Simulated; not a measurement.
BPO$_{4}$ in space group I-4 (No. 82; P on 2a, B on 2c, O on 8g) at seven volumes, DFT-PBE with PAW potentials, shape and atoms relaxed at each. One row is withheld.

| V (Å³/atom) | P (GPa) | gap on the k-mesh (eV) |
|---|---|---|
| 10.002 | 6.01 | 7.57 |
| 10.332 | 3.76 | 7.47 |
| 10.662 | 1.79 | 7.37 |
| 10.991 | 0.01 | 7.27 |
| 11.321 | -1.56 | 7.17 |
| 11.651 | ? | ? |
| 11.981 | -4.25 | 6.90 |

Task: Fit the shown pressures and predict the withheld one.

Result: Third-order Birch–Murnaghan: P = (3/2)B₀(x^(7/2) − x^(5/2))[1 + (3/4)(B′ − 4)(x − 1)] with x = (V₀/V)^(2/3). Least squares on the six rows gives V₀ = 10.994 Å³/atom, B₀ = 55.82 GPa, B′ = 2.80. At V = 11.651, x = 0.9620 and P = -2.98 GPa. The run itself gave -2.96 GPa.

Task: Do the same for the gap.

Result: A parabola in y = ln(V/V₀) gives E_g = 7.27 + (-3.7)y + (-6)y² eV; at y = 0.0580 that is 7.03 eV. The run gave 7.04 eV.

The workflow started from an entry of the Crystallography Open Database (COD), which files this formula under 2 space groups. Its standing as an ambient phase is unchecked. The cell was relaxed with PBE under the symmetry of its start; whether a distortion lowers the energy is not shown.

Potentials: the later of the program's two PAW sets.
